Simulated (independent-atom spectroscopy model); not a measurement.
Calculated: angle-resolved photoelectron peak ratio of a uniform film on a substrate, with effective attenuation lengths from TPP-2M inelastic mean free paths (nominal band gaps) corrected for elastic scattering by the single-scattering albedo, Dirac-Hartree-Slater cross sections, magic-angle geometry in the dipole approximation. Angles are from the surface normal. Film B₄C (2.27 g/cm³) on Al₂O₃ (3.95 g/cm³), photon energy 9251.7 eV, peaks B 1s (film) and Al 1s (substrate).

Attenuation lengths: 15.5 nm for the film peak in the film, 13.4 nm for the substrate peak in the film and 12.7 nm in the substrate.

Q: The model is R = R∞·[1 − exp(−d/(L_f cos θ))]/exp(−d/(L_s cos θ)), with L_f and L_s the lengths of the film and substrate peaks in the film, and R∞ = 0.04229 the ratio of the two bulk signals. How thick is the film?

| emission angle (°) | film/substrate ratio |
| --- | --- |
| 0 | 0.00596 |
| 10 | 0.00606 |
| 20 | 0.00638 |
| 30 | 0.00697 |
| 40 | 0.00799 |
| 45 | 0.00874 |
| 50 | 0.00973 |
| 55 | 0.0111 |

A: d = 2.0 nm. At normal emission 1 − exp(−d/L_f) = 0.121 and exp(−d/L_s) = 0.861, which gives R ≈ 0.00596.
